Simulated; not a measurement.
# Be₃Se₄: a first pass over candidate cells

All numbers below come from DFT PBE, scalar-relativistic, plane waves, PAW. The screen uses 420 eV, coarse Γ-centred meshes (up to 0.6 Å⁻¹ on the start cell), Gaussian smearing of 0.2 eV, tolerances of 0.08 eV/Å and 0.8 GPa and 16 steps at most, with the symmetry of each start kept. No spin polarisation. Energies are free energies per atom, good to about 0.1 eV/atom between metallic cells, end volumes are rough, and groups of ends are read at 0.1 Å.

The candidates are structure types from databases with the species swapped, cells proposed by chemical analogy and random cells on Wyckoff sites, with guessed sizes.

| # | made from | sites | V start (Å³/atom) |
| --- | --- | --- | --- |
| 1 | random sites (Im-3m) | Be 6b; Se 8c | 22.4 |
| 2 | random sites (P6/mmm) | Be 3f; Se 2d, 1b, 1a | 22.7 |
| 3 | proposed by analogy (P-4m2) | Be 1a, 2f; Se 2g, 2g | 18.4 |
| 4 | Ni3O4 cell (Cmmm) | Be 4f, 2a; Se 4h, 4i | 20.1 |
| 5 | random sites (R-3m) | Be 9e; Se 3a, 9d | 21.9 |
| 6 | proposed by analogy (Pmn2_1) | Be 2a, 4b; Se 2a, 4b, 2a | 18.3 |
| 7 | random sites (P4/mmm) | Be 2e, 1c; Se 4m | 23.8 |
| 8 | random sites (P4/mmm) | Be 2g, 1c; Se 4i | 21.4 |
| 9 | random sites (F-43m) | Be 4d, 4b, 4c; Se 16e | 19.2 |
| 10 | proposed by analogy (I-42m) | Be 4d, 2b; Se 8i | 18.3 |
| 11 | random sites (P6/mmm) | Be 3f; Se 2c, 2d | 21.2 |
| 12 | random sites (Pm-3m) | Be 3d; Se 3c, 1b | 21.1 |
| 13 | random sites (F-43m) | Be 4d, 4c, 4a; Se 16e | 23.5 |
| 14 | random sites (P4/mmm) | Be 2g, 1b; Se 4k | 21.7 |
| 15 | Fe3S4 cell (R-3m) | Be 3b, 6c; Se 6c, 6c | 18.0 |
| 16 | proposed by analogy (P6_3/m) | Be 6h; Se 2c, 6h | 18.3 |
| 17 | Zr3Se4 cell (Cmmm) | Be 4e, 2d; Se 4j, 4g | 18.7 |
| 18 | random sites (P4/mmm) | Be 2h, 1a; Se 4n | 18.8 |
| 19 | Nb3S4 cell (P-3m1) | Be 2c, 1b; Se 2d, 2d | 16.8 |
| 20 | proposed by analogy (P-43m) | Be 3c; Se 4e | 18.3 |
| 21 | random sites (P6/mmm) | Be 3f; Se 3g, 1b | 18.8 |
| 22 | random sites (Pm-3m) | Be 3c; Se 1a, 3d | 22.8 |
| 23 | random sites (F-43m) | Be 4b, 4d, 4a; Se 16e | 19.7 |

Problem. Rank the ends, and say which starts fall together.

Solution. The lowest end has space group Pmn2_1 (No. 31) and 21.8 Å³/atom; only candidate 6 reaches it. The lowest start before relaxing, candidate 3, ends close behind. 3 other ends lie within 0.1 eV/atom of it, so the top isn't resolved yet.

| # | E start (eV/atom) | E end (eV/atom) | end group | V end (Å³/atom) | finished | same end as |
| --- | --- | --- | --- | --- | --- | --- |
| 6 | 0.10 | 0.00 | Pmn2_1 | 21.8 | yes | - |
| 20 | 0.08 | 0.05 | P-43m | 19.2 | yes | - |
| 10 | 0.08 | 0.06 | I-42m | 19.4 | yes | - |
| 3 | 0.07 | 0.06 | P-4m2 | 19.2 | yes | - |
| 16 | 0.20 | 0.10 | P6_3/m | 21.3 | yes | - |
| 19 | 0.56 | 0.24 | P-3m1 | 23.2 | yes | - |
| 15 | 0.37 | 0.29 | R-3m | 18.7 | yes | - |
| 17 | 0.47 | 0.34 | Cmmm | 16.3 | yes | - |
| 4 | 0.50 | 0.34 | Cmmm | 16.4 | yes | 17 |
| 8 | 1.38 | 0.77 | P4/mmm | 17.3 | yes | - |
| 1 | 1.24 | 0.98 | Im-3m | 16.8 | yes | - |
| 2 | 1.07 | 1.01 | P6/mmm | 20.8 | yes | - |
| 7 | 5.22 | 1.11 | P4/mmm | 26.9 | stopped early | - |
| 14 | 4.45 | 1.14 | P4/mmm | 30.2 | yes | - |
| 9 | 2.67 | 1.18 | F-43m | 33.8 | yes | - |
| 5 | 1.37 | 1.21 | Pm-3m | 19.6 | yes | - |
| 22 | 1.29 | 1.21 | Pm-3m | 19.7 | yes | 5 |
| 12 | 1.23 | 1.21 | Pm-3m | 19.7 | yes | 5 |
| 21 | 1.92 | 1.22 | P6/mmm | 20.3 | yes | - |
| 18 | 8.44 | 1.27 | P4/mmm | 29.6 | yes | - |
| 11 | 2.53 | 1.29 | P6/mmm | 35.1 | yes | - |
| 13 | 2.03 | 1.70 | F-43m | 24.9 | yes | - |
| 23 | 3.63 | 1.76 | F-43m | 25.9 | yes | - |

Energies count from the lowest end; groups are read at 0.1 Å. Cells stopped early, at the step cap or the time limit, are upper bounds. Ends are matched loosely, so a merged end can be a slightly distorted copy, and ends listed apart can be strained forms of one structure.

No dispersion correction is applied, so the spacing and binding between layers, chains or molecules are poorly described (P-4m2), and this can change margins and order among such cells. The runs shown took about 9.3 CPU minutes on Intel(R) Xeon(R) 6975P-C (Granite Rapids), a shared host. Some candidate types were left out of the draw beforehand, so a known form may be missing.
